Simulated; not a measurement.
Te₂W:
```
CELL_PARAMETERS angstrom
      3.49987     0.00000     0.00000
     -1.74993     3.03098     0.00000
      0.00000     0.00000    13.74063
ATOMIC_POSITIONS crystal
  Te 0.33333 0.66667 0.38286
  Te 0.66667 0.33333 0.61714
  Te 0.66667 0.33333 0.88286
  Te 0.33333 0.66667 0.11714
  W  0.33333 0.66667 0.75000
  W  0.66667 0.33333 0.25000
```

This is the PBE+D3(BJ)-relaxed structure.

**Question.** All from PBE+D3(BJ) (plane waves, PAW), unless another level is named. Give the HSE06 gap on the PBE+D3(BJ) cell.

**Answer.** 1.04 eV.

**Question.** Next, the band gap?

**Answer.** 0.69 eV (indirect).

**Question.** Give the hole effective mass.

**Answer.** 0.41, 0.41, 0.48 mₑ (principal values).

**Question.** Predict the smallest direct gap on the standard path.

**Answer.** 1.07 eV.

**Question.** Next, the valence-band maximum?

**Answer.** at K.

Space group P6_3/mmc. The first step of the workflow began from a Materials Project structure, measured or hypothetical; the Crystallography Open Database copy checked does not list it. COD files the formula under space group No. 31, so this cell is another polymorph or a model. Its standing as an ambient phase is unchecked. The cell was relaxed with PBE+D3(BJ) under the symmetry of its start; of distortions, only those at the zone centre were tested. The run is not spin-polarised. Spin–orbit coupling is left out wherever it is not named.

Potentials: the later of the program's two PAW sets.
